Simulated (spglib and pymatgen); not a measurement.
Space group P4/nmm, origin choice 1 (No. 129); a = 3.656 Å, b = 3.656 Å, c = 6.515 Å, α = 90.00°, β = 90.00°, γ = 90.00°

```csv
atom,site,symmetry,x,y,z
Fe,2a,-4m2,0.0000,0.0000,0.0000
Te,2c,4mm,0.5000,0.0000,0.2797
```

Task: Expand the sites to the full conventional cell.

Result: 4 atoms, in fractional coordinates:

| atom | x | y | z |
|---|---|---|---|
| Fe | 0.0000 | 0.0000 | 0.0000 |
| Fe | 0.5000 | 0.5000 | 0.0000 |
| Te | 0.0000 | 0.5000 | 0.7203 |
| Te | 0.5000 | 0.0000 | 0.2797 |

Coordinates from mp-21273 of the Materials Project (computed, not measured). Worked out with spglib and pymatgen to 0.01 Å.
